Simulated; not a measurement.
**Data sheet: Mo2N (DFT)**

Mo2N:
```
Mo2N
1.0
   -2.12699     2.12699     3.96429
    2.12699    -2.12699     3.96429
    2.12699     2.12699    -3.96429
Mo N
4 2
Cartesian
  0.00000   2.12699   3.85707
  0.00000   0.00000   1.87493
  0.00000   0.00000   6.05366
  0.00000   2.12699   0.10722
  2.12699   0.00000   1.98215
  0.00000   0.00000   3.96429
```

Space group I4_1/amd (No. 141), anti-anatase; conventional cell a = b = 4.254 Å, c = 7.929 Å, α = β = γ = 90.00°.

Method: r²SCAN in a plane-wave PAW code. The cell and atoms are relaxed at this level. Other levels are named where they apply.

Cell and energy:

```json
{
  "volume_per_atom": "11.96 Å³",
  "density": "9.53 g/cm³",
  "Formation energy from the elements (no fitted shifts)": "-315 meV/atom"
}
```

Electronic structure:

```json
{
 "electronic_character": "metallic (no gap)",
 "Density of states at the Fermi level": "0.69 states/eV per atom (mean over ±0.08 eV)",
 "Gap with spin–orbit coupling": "none (metallic)"
}
```

Mechanics:

```json
{
  "Bulk modulus (Birch–Murnaghan fit)": "313 GPa",
  "Pressure derivative B′": "4.5"
}
```

Charges:

```json
{
  "bader_charges": "Mo +0.78, N -1.57 e"
}
```

The workflow started from a Materials Project entry (that database holds measured and hypothetical structures alike); the Crystallography Open Database files this formula in space group No. 141, but the cells were not matched. Its standing as an ambient phase is unchecked. Symmetry was held in the r²SCAN relaxation; whether a distortion lowers the energy is not shown. The run is not spin-polarised. The references are the lowest solids computed at this level, not always the standard phases (solids in place of the gases). Spin–orbit coupling is left out wherever it is not named.

Potentials: the earlier of the program's two PAW sets.
